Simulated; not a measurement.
# CsZn4As3, a known structure type with other elements, at an estimated volume

```xyz
8
Lattice="4.1889 -0.0159 0.0108 -0.0159 4.1857 -0.0052 0.0273 -0.0132 10.5857" Properties=species:S:1:pos:R:3 pbc="T T T"
Cs    0.1275    4.0051    5.1588
Zn    0.0781    2.1358    1.8353
Zn    2.0009   -0.0039    1.4529
Zn    4.1346    2.1054    8.9648
Zn    2.2932   -0.0124    9.0805
As    2.2044    1.9822    3.0163
As    2.3096    2.1274    7.4560
As    0.0102    3.9738    0.0842
```

Level: revPBE, no spin polarisation; 420 eV; 4×4×2 (shifted by 0.5, 0.5, 0 steps) mesh; fermi-dirac occupations (width 0.1 eV); the program, fixed geometry.

- Formation energy: -0.22 eV an atom against the elements' usual phases (free molecules for gases, crystals otherwise, with no correction for O₂ or N₂), so it is bound against them; other compounds may still compete. Relaxing would lower it.
- Contacts: Zn–As at 2.37 Å: least valence density 0.48 e/Å³ and ELF 0.48 there. Zn–Zn at 2.78 Å: least valence density 0.20 e/Å³ and ELF 0.26 there. Cs–As at 3.57 Å: least valence density 0.09 e/Å³ and ELF 0.08 there, a closed-shell (ionic or weak) contact. Both are smooth PAW fields, read partly inside the augmentation spheres.
- Forces: The largest is on As7: 1.35 eV/Å, components (-1.00, -0.34, 0.85). It makes 99° with the line to a nearest neighbour, Zn4 at 2.37 Å.
- Stress: The pressure is 3.6 GPa (compression positive), so with the atoms held at these fractions the cell would first expand; the forces are large, so a full relaxation may end otherwise. The principal stresses 2.2, 2.8, 5.8 GPa differ, so its shape would change too.
- Electronic structure: The gap on the k mesh is 1.39 eV; the mesh may miss the band edges, so the true gap of this level can be smaller.

Origin: a known structure type with other elements, at an estimated volume, so it need not be a known compound. Caveats: an odd or shifted mesh can miss the band edges, so this level's true gap may be smaller; forces of this functional can be a tenth off on these datasets.

Run time: the run behind this (8 atoms in its input) took 29 s of wall time on 2 threads (processor not recorded). The program was a development build.
